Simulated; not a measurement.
Input file for the program:

Input:
```yaml
crystal:
  lattice:
    - [2.4700595547, 0.0, 0.0]
    - [-1.2350297774, 2.1391343232, 0.0]
    - [0.0, 0.0, 3.990270976]
  atoms:
    - { symbol: Co, position: [0.3333333333, 0.6666666667, 0.75], spin: 1.65 }
    - { symbol: Co, position: [0.6666666667, 0.3333333333, 0.25], spin: 1.65 }
kpoints:
  mp_grid: { grid: [19, 19, 10] }
  band_path:
    path:
      - [[0.0, 0.0, 0.0], [0.5, 0.0, 0.0], [0.3333333333, 0.3333333333, 0.0], [0.0, 0.0, 0.0], [0.0, 0.0, 0.5], [0.5, 0.0, 0.5], [0.3333333333, 0.3333333333, 0.5], [0.0, 0.0, 0.5]]  # Γ-M-K-Γ-A-L-H-A
      - [[0.5, 0.0, 0.5], [0.5, 0.0, 0.0]]  # L-M
      - [[0.3333333333, 0.3333333333, 0.5], [0.3333333333, 0.3333333333, 0.0]]  # H-K
    npoints: 12
basis: { xc_grid: 2 }
hamiltonian:
  xc: pbe
  dispersion: d3bj
  pseudopotentials: { paw: { folder: ./paw }, kind: paw }
magnetization: { spin_polarized: true }
scf:
  n_extra_bands: 10
  convergence: { dr2_threshold: 0.0000000001 }
  occupations: { method: gaussian, width: 0.1 }
checkpoint: { write: metal.run }
output:
  forces: true
  stress: true
  eigenvalues: true
  cutoff_correction: 700 eV
  dos:
    e_range: [-15.0, 12.0]
    de: 0.05
    nscf_kmesh: { grid: [29, 29, 16] }
    projected: { site_lists: { cell: [Co] } }
```

Output (shortened):

```
Pseudopotential: Co, paw, valence charge 17
Functional definition: PBE
Crystal: 2 atoms, lattice volume = 21.084 Å³
Basis set: ecut = 420 eV, 391 PW (Γ), exchange–correlation on 36×36×54 points (8 copies of the dense FFT grid, shifted against one another)
Bands: 27, of which v1, the nominal top of the filled ones, is band 17 counted from 1 (16 counted from 0)
Symmetry: 24 space group operations
Space group: P63/mmc (ITA 194), of the structure as read, at distance tolerance 2.8e-5 Å
k-points: 240 of 3610
Starting moments: Σ|m| = 3.3 μB on 2 of 2 sites
SCF iter   1: F=—  HF=-10252.624114 eV  |F-HF|=—  |Δ(HF+E_count)|=         —  Δρ=1.09e-1 (↑2.16e-2 ↓1.09e-1)  dr2=2.34e0  dr2_m=3.94e-1  M=3.325 μB ∫|m|=3.471 μB  β_m=0.30  ethr=3.10e-3  ⟨swp⟩=5.5  Hψ=55475  notcnv=0  defer=38
Mixer restart at iter 1: flushing history
preconditioner: auto → none
SCF iter   2: F=—  HF=-10251.688149 eV  |F-HF|=—  |Δ(HF+E_count)|=   9.36e-1  Δρ=4.61e-2 (↑4.61e-2 ↓4.32e-2)  dr2=6.80e-2  dr2_m=3.49e-1  M=3.395 μB ∫|m|=3.585 μB  β_m=0.35  ethr=3.10e-3  ⟨swp⟩=3.3  Hψ=24387  notcnv=0  defer=1927
SCF iter   3: F=—  HF=-10252.243282 eV  |F-HF|=—  |Δ(HF+E_count)|=   5.55e-1  Δρ=4.17e-2 (↑4.17e-2 ↓1.37e-2)  dr2=7.75e-2  dr2_m=1.32e-1  M=3.344 μB ∫|m|=3.571 μB  β_m=0.64  ethr=2.00e-4  ⟨swp⟩=2.6  Hψ=19212  notcnv=0  defer=1929
SCF iter   4: F=—  HF=-10253.082576 eV  |F-HF|=—  |Δ(HF+E_count)|=   8.39e-1  Δρ=2.00e-2 (↑2.00e-2 ↓1.36e-2)  dr2=1.41e-1  dr2_m=2.34e-3  M=3.232 μB ∫|m|=3.516 μB  β_m=0.82  ethr=2.00e-4  ⟨swp⟩=2.8  Hψ=22484  notcnv=0  defer=1931
SCF iter   5: F=—  HF=-10253.165888 eV  |F-HF|=—  |Δ(HF+E_count)|=   8.33e-2  Δρ=1.94e-3 (↑8.82e-4 ↓1.94e-3)  dr2=7.58e-4  dr2_m=7.15e-5  M=3.174 μB ∫|m|=3.481 μB  β_m=0.88  ethr=2.00e-4  ⟨swp⟩=2.4  Hψ=21751  notcnv=0  defer=1895
SCF iter   6: F=—  HF=-10253.165947 eV  |F-HF|=—  |Δ(HF+E_count)|=   5.90e-5  Δρ=3.77e-4 (↑1.34e-4 ↓3.77e-4)  dr2=7.81e-6  dr2_m=9.91e-6  M=3.175 μB ∫|m|=3.486 μB  β_m=0.94  ethr=2.23e-6  ⟨swp⟩=1.9  Hψ=19078  notcnv=0  defer=1874
SCF iter   7: F=—  HF=-10253.165971 eV  |F-HF|=—  |Δ(HF+E_count)|=   2.42e-5  Δρ=8.37e-5 (↑5.74e-5 ↓8.37e-5)  dr2=2.59e-6  dr2_m=3.54e-8  M=3.174 μB ∫|m|=3.487 μB  β_m=0.90  ethr=2.30e-8  ⟨swp⟩=2.3  Hψ=19166  notcnv=0  defer=1874
SCF iter   8: F=—  HF=-10253.165971 eV  |F-HF|=—  |Δ(HF+E_count)|=   1.26e-7  Δρ=2.45e-5 (↑1.76e-5 ↓2.45e-5)  dr2=2.33e-7  dr2_m=2.44e-9  M=3.175 μB ∫|m|=3.487 μB  β_m=0.95  ethr=7.62e-9  ⟨swp⟩=1.7  Hψ=15663  notcnv=0  defer=1874
SCF iter  11: F=-10253.165971 eV  HF=-10253.165971 eV  |F-HF|=3.64e-12  |Δ(HF+E_count)|=  1.64e-11  Δρ=9.65e-8 (↑4.59e-8 ↓9.65e-8)  dr2=2.44e-12  dr2_m=1.43e-13  M=3.175 μB ∫|m|=3.487 μB  ethr=1.00e-12  ⟨swp⟩=7.2  Hψ=63725  notcnv=0
SCF 1 converged in 11 iterations: F = -10253.165971 eV  dr2 = 2.44e-12
NSCF: frozen V_eff on 111 k-points
NSCF: frozen V_eff on 765 k-points
SCF converged after 11 iterations
Magnetization: 3.1746 μB (18.5873 up, 15.4127 down)
Absolute magnetization: 3.4918 μB (∫|ρ↑−ρ↓|, with the PAW one-centre terms)
Spin contamination: 0.0524 ħ² per cell (⟨S²⟩ above its minimum at these occupations)
Per-site moments (μB) at R_I (Å): [(1.659670465772285, 1.0116176287255614), (1.6596704657722852, 1.0116176287255614)]
Free energy (F): -10253.165971 eV
Harris-Foulkes:  -10253.165971 eV  (|F-HF|=3.64e-12)
Internal energy: -10253.156861 eV  (E = F + TS)
E sigma→0 (E₀):  -10253.161416 eV
Entropy (-TS):   -0.009110 eV (-4.555 meV/atom)
Estimated correction to a cutoff of 700 eV: -0.007610 eV
Fermi energy:    19.351395 eV
--- Per-component energies (eV) ---
  E_band       = -466.686062
  E_kinetic    = 584.820562
  E_local      = -5219.011852  (includes V_loc(G=0)·N_el)
  E_nonlocal   = 868.679202
  E_hartree    = 2322.381464
  E_xc         = -185.132385
  E_vxc        = -238.335989  (∫ρ·V_xc dr)
  E_paw        = -3142.650071  (= ΣΔE_a)
  E_vpaw       = -1107.600737  (= ΣTr[D̂ρ^β])
  E_aug_tail   = -0.000023  (compensation charges beyond the density's cutoff)
  E_ewald      = -5481.384580
  E_disp       = -0.859178  (pairwise vdW)
  E_smearing   = -0.009110  (= −TS)
  E_closure    = 0.000000  (closes the sum)
  Σ components = -10253.165971   (vs F -10253.165971, Δ=0.00e0)
  [band-id]    e_kinetic+e_local+e_nonlocal+2·e_hartree+e_vxc+e_vpaw+e_augmentation_tail = -466.685910   (vs E_band -466.686062, Δ=1.52e-4)
--- Forces (eV/Å), atoms counted from 1 ---
  atom   1  Co     0.00000000     0.00000000     0.00000000
  atom   2  Co     0.00000000     0.00000000     0.00000000
  max |Σ_I F_I| component: 9.25e-18 eV/Å
--- Stress (GPa, compression-positive) ---
       -0.001352       0.000000       0.000000
        0.000000      -0.001352       0.000000
        0.000000       0.000000      -0.004335
  P = ⅓ Tr σ = -0.0023 GPa (-0.023 kbar)
--- Band table (eV; the first three rows and the last of 480) ---
  k-point 0 ↑: bands = ["-76.7189", "-76.6538", "-40.1363", "-39.8249", "-39.8249", "-39.7719", "-39.7719", "-39.7707", "10.1649", "14.0347", "16.6981", "16.7135", "16.7135", "17.0464", "17.0464", "17.4082", "17.4082", "18.5756", "18.5756", "19.1810", …
  k-point 1 ↑: bands = ["-76.7173", "-76.6554", "-40.1275", "-39.8237", "-39.8237", "-39.7798", "-39.7732", "-39.7732", "10.2685", "14.0152", "16.6701", "16.6828", "16.6828", "17.0166", "17.0166", "17.4770", "17.4770", "18.5706", "18.5706", "18.7709", …
  k-point 2 ↑: bands = ["-76.7127", "-76.6601", "-40.1019", "-39.8199", "-39.8199", "-39.8061", "-39.7770", "-39.7770", "10.5747", "13.9264", "16.5922", "16.6259", "16.6259", "16.9371", "16.9371", "17.6442", "17.6442", "17.8915", "18.5486", "18.5486", …
  k-point 239 ↓: bands = ["-74.6016", "-74.6016", "-38.0883", "-38.0883", "-38.0003", "-38.0003", "-37.8436", "-37.8436", "16.4552", "16.4552", "16.8522", "16.8522", "17.5133", "17.5133", "19.1547", "19.1547", "20.4933", "20.4933", "25.5104", "25.5104", …
```

Cost: around 50 core-seconds (rough) on shared cores.

Space group P6_3/mmc (hcp (Mg type)). The cell was relaxed with PBE+D3(BJ) under the symmetry of its start. Spin order of the final state: ferromagnetic, chosen from 5 collinear starts compared on coarse meshes (ties went to the first, and starts can fall back to one state), not a proven ground state. Textbook magnetic order: ferromagnetic. The pairwise dispersion correction was not fitted to metals.

Potentials: the earlier of the program's two PAW sets.

The program is a plane-wave DFT code.
